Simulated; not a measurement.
Input:

Input:
```yaml
crystal:
  lattice:
    - [-2.8422317928, 2.8422317928, 6.2710816158]
    - [2.8422317928, -2.8422317928, 6.2710816158]
    - [2.8422317928, 2.8422317928, -6.2710816158]
  atoms:
    - { symbol: Rb, position: [0.75, 0.25, 0.5] }
    - { symbol: Rb, position: [0.0, 0.0, 0.0] }
    - { symbol: Tc, position: [0.5, 0.5, 0.0] }
    - { symbol: Tc, position: [0.25, 0.75, 0.5] }
    - { symbol: O, position: [0.7028679192, 0.7908573993, 0.3378583292] }
    - { symbol: O, position: [0.5408573993, 0.7029990701, 0.5879894801] }
    - { symbol: O, position: [0.4529990701, 0.36500959, 0.6621416708] }
    - { symbol: O, position: [0.11500959, 0.9528679192, 0.4120105199] }
    - { symbol: O, position: [0.0471320808, 0.4591426007, 0.1621416708] }
    - { symbol: O, position: [0.2091426007, 0.5470009299, 0.9120105199] }
    - { symbol: O, position: [0.2970009299, 0.88499041, 0.8378583292] }
    - { symbol: O, position: [0.63499041, 0.2971320808, 0.0879894801] }
kpoints:
  mp_grid: { grid: [7, 7, 7] }
basis: { xc_grid: 2 }
hamiltonian:
  xc: lda
  pseudopotentials: { kind: paw }
scf:
  occupations: { method: gaussian, width: 0.01 }
relax:
  f_tol: 0.002
  max_steps: 60
  cell: { stress_tol: 0.015 }
output: { eigenvalues: true }
```

Output (shortened):

```
Pseudopotential: Rb, paw, valence charge 9
Pseudopotential: Tc, paw, valence charge 15
Pseudopotential: O, paw, valence charge 6
Functional definition: SPW92
Crystal: 12 atoms, lattice volume = 202.638 Å³
Basis set: ecut = 500 eV, 5167 PW (Γ), exchange–correlation on 120×120×120 points (8 copies of the dense FFT grid, shifted against one another)
Bands: 60, of which v1, the nominal top of the filled ones, is band 48 counted from 1 (47 counted from 0)
Symmetry: 8 space group operations
Space group: I41/a (ITA 88), of the structure as read, at distance tolerance 5.9e-5 Å
k-points: 52 of 343
SCF iter   1: F=—  HF=-21348.445697 eV  |F-HF|=—  |Δ(HF+E_count)|=         —  Δρ=4.97e-2  dr2=6.03e0  ethr=3.10e-3  ⟨swp⟩=6.2  Hψ=12071  notcnv=0
preconditioner: auto → Resta (q_TF=auto, 2.409 Å⁻¹)
SCF iter   2: F=—  HF=-21346.924046 eV  |F-HF|=—  |Δ(HF+E_count)|=    1.52e0  Δρ=2.90e-2  dr2=2.09e0  ethr=3.10e-3  ⟨swp⟩=2.3  Hψ=5895  notcnv=0  defer=416
SCF iter   3: F=—  HF=-21346.546988 eV  |F-HF|=—  |Δ(HF+E_count)|=   3.77e-1  Δρ=3.17e-2  dr2=2.83e0  ethr=2.18e-3  ⟨swp⟩=2.9  Hψ=5170  notcnv=0  defer=416
SCF iter   4: F=—  HF=-21346.056458 eV  |F-HF|=—  |Δ(HF+E_count)|=   4.91e-1  Δρ=6.14e-3  dr2=9.16e-2  ethr=2.18e-3  ⟨swp⟩=2.9  Hψ=5641  notcnv=0  defer=416
SCF iter   5: F=—  HF=-21346.034433 eV  |F-HF|=—  |Δ(HF+E_count)|=   2.20e-2  Δρ=1.36e-3  dr2=4.84e-3  ethr=9.54e-5  ⟨swp⟩=2.0  Hψ=4992  notcnv=0  defer=416
SCF iter   6: F=—  HF=-21346.033690 eV  |F-HF|=—  |Δ(HF+E_count)|=   7.43e-4  Δρ=4.51e-4  dr2=4.64e-4  ethr=5.04e-6  ⟨swp⟩=2.1  Hψ=5318  notcnv=0  defer=416
SCF iter   7: F=—  HF=-21346.033886 eV  |F-HF|=—  |Δ(HF+E_count)|=   1.96e-4  Δρ=1.08e-4  dr2=3.02e-5  ethr=4.83e-7  ⟨swp⟩=2.0  Hψ=4114  notcnv=0  defer=416
SCF iter   8: F=—  HF=-21346.034338 eV  |F-HF|=—  |Δ(HF+E_count)|=   4.52e-4  Δρ=2.51e-5  dr2=2.03e-6  ethr=3.14e-8  ⟨swp⟩=2.0  Hψ=3596  notcnv=0  defer=416
SCF iter   9: F=-21346.034339 eV  HF=-21346.034339 eV  |F-HF|=3.24e-8  |Δ(HF+E_count)|=   1.51e-6  Δρ=5.29e-6  dr2=7.40e-8  ethr=1.04e-10  ⟨swp⟩=12.9  Hψ=18126  notcnv=0
SCF 1 converged in 9 iterations: F = -21346.034339 eV  dr2 = 7.40e-8
relax step   1: F+E_penalty+E_count = -21346.03433918 eV  Δ(F+E_penalty+E_count) = +0.000e0 eV  max|allowed force component| = 9.750e-3 eV/Å  Δτ_max = 0.0000 Å  P = +0.029 GPa  Ω = 202.638 Å³  (9 SCF iters, dr2 threshold 1.00e-7 eV, accepted)
Crystal: 12 atoms, lattice volume = 202.422 Å³
Basis set: ecut = 500 eV, 5143 PW (Γ), exchange–correlation on 120×120×120 points (8 copies of the dense FFT grid, shifted against one another)
iter 1 solved again at ethr=1.91e-8 eV; its pass at ethr=3.10e-3 eV (dr2=1.84e-5 eV) is discarded
SCF iter   1: F=—  HF=-21346.033952 eV  |F-HF|=—  |Δ(HF+E_count)|=         —  Δρ=9.28e-5  dr2=1.47e-5  ethr=1.91e-8  ⟨swp⟩=2.0  Hψ=11804  notcnv=0
preconditioner: auto → Resta (q_TF=auto, 2.409 Å⁻¹)
SCF iter   2: F=—  HF=-21346.033943 eV  |F-HF|=—  |Δ(HF+E_count)|=   8.72e-6  Δρ=5.70e-5  dr2=4.60e-6  ethr=1.53e-8  ⟨swp⟩=1.0  Hψ=3120  notcnv=0
SCF iter   3: F=—  HF=-21346.034394 eV  |F-HF|=—  |Δ(HF+E_count)|=   4.51e-4  Δρ=3.37e-5  dr2=3.27e-6  ethr=4.80e-9  ⟨swp⟩=2.9  Hψ=6374  notcnv=0
SCF iter   4: F=—  HF=-21346.034393 eV  |F-HF|=—  |Δ(HF+E_count)|=   6.61e-7  Δρ=7.15e-6  dr2=1.82e-7  ethr=3.41e-9  ⟨swp⟩=1.1  Hψ=3347  notcnv=0
SCF iter   5: F=—  HF=-21346.034393 eV  |F-HF|=—  |Δ(HF+E_count)|=   4.25e-8  Δρ=2.95e-6  dr2=1.60e-8  ethr=1.89e-10  ⟨swp⟩=2.2  Hψ=4448  notcnv=0
SCF iter   6: F=-21346.034393 eV  HF=-21346.034393 eV  |F-HF|=2.95e-10  |Δ(HF+E_count)|=  8.00e-11  Δρ=4.95e-7  dr2=5.55e-10  ethr=6.19e-12  ⟨swp⟩=4.2  Hψ=10549  notcnv=0
SCF 2 converged in 6 iterations: F = -21346.034393 eV  dr2 = 5.55e-10
relax step   2: F+E_penalty+E_count = -21346.03439301 eV  Δ(F+E_penalty+E_count) = -5.383e-5 eV  max|allowed force component| = 6.658e-4 eV/Å  Δτ_max = 0.0010 Å  P = +0.018 GPa  Ω = 202.422 Å³  energy of the carried Pulay correction = +3.946e-5 eV  (6 SCF …
Crystal: 12 atoms, lattice volume = 202.515 Å³
iter 1 solved again at ethr=5.54e-9 eV; its pass at ethr=3.10e-3 eV (dr2=5.32e-6 eV) is discarded
SCF iter   1: F=—  HF=-21346.034384 eV  |F-HF|=—  |Δ(HF+E_count)|=         —  Δρ=6.13e-5  dr2=4.20e-6  ethr=5.54e-9  ⟨swp⟩=2.0  Hψ=11804  notcnv=0
preconditioner: auto → Resta (q_TF=auto, 2.409 Å⁻¹)
SCF iter   2: F=—  HF=-21346.034384 eV  |F-HF|=—  |Δ(HF+E_count)|=   6.06e-7  Δρ=3.50e-5  dr2=1.52e-6  ethr=4.37e-9  ⟨swp⟩=2.0  Hψ=5091  notcnv=0
SCF iter   3: F=—  HF=-21346.034384 eV  |F-HF|=—  |Δ(HF+E_count)|=   1.93e-7  Δρ=2.07e-5  dr2=9.81e-7  ethr=1.58e-9  ⟨swp⟩=2.4  Hψ=4762  notcnv=0
SCF iter   4: F=—  HF=-21346.034383 eV  |F-HF|=—  |Δ(HF+E_count)|=   1.88e-7  Δρ=3.50e-6  dr2=3.16e-8  ethr=1.02e-9  ⟨swp⟩=1.1  Hψ=3266  notcnv=0
SCF iter   5: F=—  HF=-21346.034383 eV  |F-HF|=—  |Δ(HF+E_count)|=   4.92e-9  Δρ=1.01e-6  dr2=1.88e-9  ethr=3.30e-11  ⟨swp⟩=2.0  Hψ=4354  notcnv=0
SCF iter   6: F=-21346.034383 eV  HF=-21346.034383 eV  |F-HF|=5.82e-11  |Δ(HF+E_count)|=  1.53e-10  Δρ=3.55e-7  dr2=2.19e-10  ethr=1.00e-12  ⟨swp⟩=4.0  Hψ=10417  notcnv=0
SCF 3 converged in 6 iterations: F = -21346.034383 eV  dr2 = 2.19e-10
relax step   3: F+E_penalty+E_count = -21346.03438341 eV  Δ(F+E_penalty+E_count) = +9.598e-6 eV  max|allowed force component| = 3.472e-4 eV/Å  Δτ_max = 0.0008 Å  P = +0.002 GPa  Ω = 202.515 Å³  energy of the carried Pulay correction = +2.244e-5 eV  (6 SCF …
Crystal: 12 atoms, lattice volume = 202.515 Å³
iter 1 solved again at ethr=1.49e-7 eV; its pass at ethr=3.10e-3 eV (dr2=1.43e-4 eV) is discarded
SCF iter   1: F=—  HF=-21346.033908 eV  |F-HF|=—  |Δ(HF+E_count)|=         —  Δρ=1.64e-6  dr2=1.76e-9  ethr=1.49e-7  ⟨swp⟩=3.2  Hψ=21321  notcnv=0
preconditioner: auto → Resta (q_TF=auto, 2.409 Å⁻¹)
SCF iter   2: F=—  HF=-21346.034360 eV  |F-HF|=—  |Δ(HF+E_count)|=   4.52e-4  Δρ=7.35e-7  dr2=4.48e-10  ethr=1.84e-12  ⟨swp⟩=4.1  Hψ=9813  notcnv=0
SCF iter   3: F=—  HF=-21346.034360 eV  |F-HF|=—  |Δ(HF+E_count)|=  5.46e-11  Δρ=4.74e-7  dr2=1.45e-10  ethr=1.00e-12  ⟨swp⟩=1.0  Hψ=3120  notcnv=0
SCF iter   4: F=—  HF=-21346.034360 eV  |F-HF|=—  |Δ(HF+E_count)|=  3.64e-11  Δρ=3.50e-7  dr2=2.99e-10  ethr=1.00e-12  ⟨swp⟩=2.0  Hψ=4993  notcnv=0
SCF iter   5: F=-21346.034360 eV  HF=-21346.034360 eV  |F-HF|=3.64e-12  |Δ(HF+E_count)|=  4.73e-11  Δρ=4.53e-8  dr2=4.31e-12  ethr=1.00e-12  ⟨swp⟩=4.7  Hψ=13559  notcnv=0
SCF 4 converged in 5 iterations: F = -21346.034360 eV  dr2 = 4.31e-12
relax step   4: F+E_penalty+E_count = -21346.03435997 eV  Δ(F+E_penalty+E_count) = +2.345e-5 eV  max|allowed force component| = 3.465e-4 eV/Å  Δτ_max = 0.0000 Å  P = +0.002 GPa  Ω = 202.515 Å³  stress off target by 3.29e-3 GPa  SCF on the basis re-selected at …
basis re-selected at this cell: Δ(F+E_penalty+E_count) = +2.345e-5 eV, ΔP =  0.000 GPa vs the last step
the relaxation is at rest under the 8 symmetry operations that the run kept from its start: a minimum is not shown …
SCF converged after 5 iterations
Stability not checked: this state was not tested for a lower state beside it, because too few of the mixer's solves of this state at the end of the SCF gave a …
Free energy (F): -21346.034360 eV
Harris-Foulkes:  -21346.034360 eV  (|F-HF|=3.64e-12)
Internal energy: -21346.034360 eV  (E = F + TS)
E sigma→0 (E₀):  -21346.034360 eV
Fermi energy:    4.864103 eV
--- Per-component energies (eV) ---
  E_band       = -968.451017
  E_kinetic    = 2996.133544
  E_local      = -9468.339539  (includes V_loc(G=0)·N_el)
  E_nonlocal   = 1345.540037
  E_hartree    = 3185.035753
  E_xc         = -1301.788945
  E_vxc        = -1591.207950  (∫ρ·V_xc dr)
  E_paw        = -12548.684896  (= ΣΔE_a)
  E_vpaw       = -620.656643  (= ΣTr[D̂ρ^β])
  E_aug_tail   = 0.008081  (compensation charges beyond the density's cutoff)
  E_ewald      = -5556.279727
  E_core_change = 2.341333  (= ΣΔE_core)
  E_smearing   =  0.000000  (= −TS)
  E_closure    =  0.000000  (closes the sum)
  Σ components = -21346.034360   (vs F -21346.034360, Δ=0.00e0)
  [band-id]    e_kinetic+e_local+e_nonlocal+2·e_hartree+e_vxc+e_vpaw+e_augmentation_tail = -968.450965   (vs E_band -968.451017, Δ=5.21e-5)
--- Forces (eV/Å), atoms counted from 1 ---
  atom   1  Rb     0.00000000     0.00000000     0.00000000
  atom   2  Rb     0.00000000     0.00000000     0.00000000
  atom   3  Tc     0.00000000     0.00000000     0.00000000
  atom   4  Tc     0.00000000     0.00000000     0.00000000
  atom   5  O      0.00034646     0.00014414     0.00023280
  atom   6  O     -0.00014414     0.00034646     0.00023280
  atom   7  O     -0.00034646    -0.00014414     0.00023280
  atom   8  O      0.00014414    -0.00034646     0.00023280
  atom   9  O     -0.00034646    -0.00014414    -0.00023280
  atom  10  O      0.00014414    -0.00034646    -0.00023280
  atom  11  O      0.00034646     0.00014414    -0.00023280
  atom  12  O     -0.00014414     0.00034646    -0.00023280
  max |Σ_I F_I| component: 3.47e-18 eV/Å
--- Stress (GPa, compression-positive) ---
        0.003291       0.000000       0.000000
        0.000000       0.003291       0.000000
        0.000000       0.000000      -0.000175
  P = ⅓ Tr σ = 0.0021 GPa (0.021 kbar)
--- Band table (eV; the first three rows and the last of 52) ---
  k-point 0: bands = ["-64.0642", "-64.0640", "-36.3761", "-36.3761", "-36.3748", "-36.3748", "-36.3616", "-36.3563", "-19.5810", "-19.5317", "-13.0187", "-12.6078", "-12.5591", "-12.4691", "-12.4691", "-12.4201", "-12.4018", "-12.4018", "-4.0676", "-3.9158", …
  k-point 1: bands = ["-64.0642", "-64.0640", "-36.3761", "-36.3761", "-36.3749", "-36.3749", "-36.3613", "-36.3565", "-19.5779", "-19.5338", "-13.0095", "-12.6354", "-12.5475", "-12.4702", "-12.4578", "-12.4342", "-12.4032", "-12.3939", "-4.0458", "-3.9525", …
  k-point 2: bands = ["-64.0642", "-64.0640", "-36.3760", "-36.3759", "-36.3752", "-36.3751", "-36.3605", "-36.3572", "-19.5701", "-19.5401", "-12.9683", "-12.6976", "-12.5148", "-12.4722", "-12.4549", "-12.4396", "-12.4183", "-12.3938", "-4.0037", "-4.0035", …
  k-point 51: bands = ["-64.0641", "-64.0641", "-36.3768", "-36.3768", "-36.3742", "-36.3741", "-36.3591", "-36.3588", "-19.5570", "-19.5547", "-12.8953", "-12.8735", "-12.4767", "-12.4716", "-12.4303", "-12.4182", "-12.3961", "-12.3919", "-3.9390", …
--- Relaxed structure (3 steps of the walk, 3 accepted, 1 SCFs on fresh bases) ---
  F+E_penalty+E_count = -21346.03435997 eV   max|allowed force component| = 3.465e-4 eV/Å   (the final SCF, on the basis selected at the relaxed cell)
  cell:  # Å, volume = 202.5151 Å³
    - [-2.841870977833861, 2.841870977833861, 6.268862337849702]
    - [2.841870977833861, -2.841870977833861, 6.268862337849702]
    - [2.841870977833861, 2.841870977833861, -6.268862337849702]
  atoms:
    - { symbol: Rb, position: [0.75, 0.25000000000000006, 0.5] }
    - { symbol: Rb, position: [0.0, 0.0, 0.0] }
    - { symbol: Tc, position: [0.5000000000000001, 0.5000000000000001, 0.0] }
    - { symbol: Tc, position: [0.25000000000000006, 0.75, 0.5] }
    - { symbol: O, position: [0.7029686399154236, 0.7909334714632995, 0.3379519512250403] }
    - { symbol: O, position: [0.5409334714632994, 0.7029815202382591, 0.5879648315478759] }
    - { symbol: O, position: [0.4529815202382592, 0.36501668869038323, 0.6620480487749596] }
    - { symbol: O, position: [0.11501668869038326, 0.9529686399154236, 0.41203516845212407] }
    - { symbol: O, position: [0.04703136008457655, 0.4590665285367005, 0.1620480487749597] }
    - { symbol: O, position: [0.2090665285367005, 0.5470184797617409, 0.9120351684521242] }
    - { symbol: O, position: [0.2970184797617408, 0.8849833113096168, 0.8379519512250404] }
    - { symbol: O, position: [0.6349833113096168, 0.29703136008457653, 0.08796483154787595] }
```

Cost: around 5 core-minutes (rough) on shared cores.

Space group I4_1/a. The first step of the workflow began from a Materials Project structure, measured or hypothetical; the Crystallography Open Database copy checked does not list it. Whether it is the stable phase at ambient conditions was not checked. Symmetry was held in the LDA relaxation; its stability against distortions is not shown here. The run is not spin-polarised. Scalar-relativistic: spin–orbit coupling is off unless named, which matters more the heavier the elements.

Potentials: the later of the program's two PAW sets.

The program is a plane-wave DFT code.
